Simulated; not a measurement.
A starting guess for Al2W:

```xyz
6
Lattice="0.0000 4.1291 4.5449 2.4346 0.0000 4.5449 2.4346 4.1291 0.0000" Properties=species:S:1:pos:R:3 pbc="T T T"
Al     1.2173     0.6529     2.2725
Al     1.2173     3.4762     2.2725
Al     2.4346     1.4117     4.5449
Al     2.4346     6.8465     4.5449
W      3.6519     6.1936     6.8174
W      2.4346     4.1291     4.5449
```

What pressure and largest force component does PBEsol in a plane-wave PAW code find here?

-1.6 GPa and 0.34 eV/Å.

Cell and atoms are relaxed under the start's symmetry. What changes?

The volume shrinks by 1.0 % and the energy changes by -13 meV/atom; space group Fddd. Structure at the end of this first relaxation, on a coarse k-mesh:
```xyz
6
Lattice="0.0000 4.1371 4.4452 2.4606 0.0000 4.4452 2.4606 4.1371 0.0000" Properties=species:S:1:pos:R:3 pbc="T T T"
Al     1.2303     0.6853     2.2226
Al     1.2303     3.4518     2.2226
Al     2.4606     1.3832     4.4452
Al     2.4606     6.8910     4.4452
W      3.6909     6.2057     6.6678
W      2.4606     4.1371     4.4452
```

The start of the workflow was typed in or built on a structure type; neither database checked (COD, Materials Project) lists it. Whether it is the stable phase at ambient conditions was not checked. Symmetry was held in the PBEsol relaxation; its stability against distortions is not shown here. The run is not spin-polarised. Spin–orbit coupling is left out wherever it is not named.

Potentials: the later of the program's two PAW sets.
